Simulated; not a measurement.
**Time and memory for Ta3SnS6**

```yaml
crystal:
  lattice:
    - [5.795948009, 0.0, 0.0]
    - [-2.8979740045, 5.0194382148, 0.0]
    - [0.0, 0.0, 14.56062586]
  atoms:
    - { symbol: Ta, position: [0.3333333333, 0.6666666667, 0.25] }
    - { symbol: Ta, position: [0.6666666667, 0.3333333333, 0.75] }
    - { symbol: Ta, position: [0.6666666667, 0.3333333333, 0.25] }
    - { symbol: Ta, position: [0.3333333333, 0.6666666667, 0.75] }
    - { symbol: Ta, position: [0.0, 0.0, 0.25] }
    - { symbol: Ta, position: [0.0, 0.0, 0.75] }
    - { symbol: Sn, position: [0.0, 0.0, 0.5] }
    - { symbol: Sn, position: [0.0, 0.0, 0.0] }
    - { symbol: S, position: [0.33556099, 0.0, 0.14339585] }
    - { symbol: S, position: [0.0, 0.33556099, 0.14339585] }
    - { symbol: S, position: [0.66443901, 0.66443901, 0.14339585] }
    - { symbol: S, position: [0.33556099, 0.33556099, 0.64339585] }
    - { symbol: S, position: [0.66443901, 0.66443901, 0.35660415] }
    - { symbol: S, position: [0.66443901, 0.0, 0.64339585] }
    - { symbol: S, position: [0.0, 0.66443901, 0.64339585] }
    - { symbol: S, position: [0.0, 0.66443901, 0.85660415] }
    - { symbol: S, position: [0.33556099, 0.33556099, 0.85660415] }
    - { symbol: S, position: [0.0, 0.33556099, 0.35660415] }
    - { symbol: S, position: [0.33556099, 0.0, 0.35660415] }
    - { symbol: S, position: [0.66443901, 0.0, 0.85660415] }
kpoints:
  mp_grid: { grid: [7, 7, 3] }
scf:
  occupations: { method: fermi_dirac, width: 0.05 }
hamiltonian:
  xc: r2scan
  pseudopotentials: { kind: paw }
output:
  forces: true
  stress: true
  populations: true
  efg:
    quadrupole_moments_barn: { Ta: 3.17, Sn: -0.132, S: -0.0694 }
    contact_densities: true
```

The quadrupole moment typed for Sn is that of the 23.9 keV Mössbauer state of ¹¹⁹Sn; the ground state has I = 1/2 and no quadrupole moment.

```sh
dft run input.yaml --threads 1 --pin off --max-ram 2560MiB --backend cpu --events-out ev --progress --plain --runs-dir out
```

It runs on 1 thread of Arm Neoverse V2 (aarch64; 8 cores open to the job, memory cap 2.5 GiB, no GPU), a shared host with a load of 0.4 a core.

Question: How much time and memory should be set aside?

Answer: About 1.8 min of wall time (1.8 min of CPU time) and 1.9 GiB. The run holds 178 valence electrons in 109 bands, about 10793 plane waves a k-point and 16 irreducible k-points, and took 8 SCF iterations. Times on a shared host vary by tens of per cent.
